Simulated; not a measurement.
MgSiN₂:
```cif
data_Mg4N8Si4
_chemical_formula_sum 'N8 Si4 Mg4'
_space_group_name_H-M_alt 'Pna21'
_space_group_IT_number 33
_space_group_name_Hall 'P 2c -2n'
_cell_length_a 5.27600
_cell_length_b 6.47172
_cell_length_c 4.99385
_cell_angle_alpha 90.000
_cell_angle_beta 90.000
_cell_angle_gamma 90.000
loop_
_atom_site_label
_atom_site_type_symbol
_atom_site_symmetry_multiplicity
_atom_site_Wyckoff_symbol
_atom_site_fract_x
_atom_site_fract_y
_atom_site_fract_z
_atom_site_occupancy
N1 N 4 a 0.04833 0.09561 0.34697 1
N2 N 4 a 0.10886 0.65546 0.40985 1
Si1 Si 4 a 0.07021 0.12549 0.99946 1
Mg1 Mg 4 a 0.41595 0.12275 0.48772 1
```

Relaxed with PBEsol. 

Problem. HSE06 on this cell (PAW) gives a gap of 5.49 eV. What does PBEsol give?

Solution. 4.04 eV.

Cost on shared cores: the PBEsol run (SCF on a 5×5×6 mesh, then bands and DOS) about 7 core-minutes (a rough figure), the HSE06 run (SCF on 3×3×3, then a few points) roughly 6 core-minutes; the tasks are unlike.

Space group Pna2_1. The PBEsol relaxation kept the symmetry of its start; of distortions, only those at the zone centre were tested.

Potentials: the later of the program's two PAW sets.

The program is a plane-wave DFT code.
